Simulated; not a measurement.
Given:

BaN:
```xyz
2
Lattice="0.0000 2.9759 2.9759 2.9759 0.0000 2.9759 2.9759 2.9759 0.0000" Properties=species:S:1:pos:R:3 pbc="T T T"
Ba     0.0000     0.0000     0.0000
N      4.4639     4.4639     4.4639
```

This is the PBEsol-relaxed structure.

Q: All from plane-wave PAW PBEsol, unless another level is named. Predict the electronic character.

A: metallic (no gap).

Q: Predict the density of states at the Fermi level.

A: 1.8 states/eV per atom (mean over ±0.08 eV).

Q: Give the gap with spin–orbit coupling.

A: none (metallic).

Space group F-43m (zinc blende). The start of the workflow was typed in or built on a structure type; neither database checked (COD, Materials Project) lists it. Whether it is the stable phase at ambient conditions was not checked. Symmetry was held in the PBEsol relaxation; its stability against distortions is not shown here. Its formation energy is positive at this level, so the cell may be metastable or incomplete. With an odd number of electrons in the cell and no spin polarisation, the count alone makes it a metal. Spin–orbit coupling is left out wherever it is not named.

Potentials: the earlier of the program's two PAW sets. The files were generated under PBE; for other functionals the program regenerates the frozen cores, and for LDA and PBEsol the local potential too.
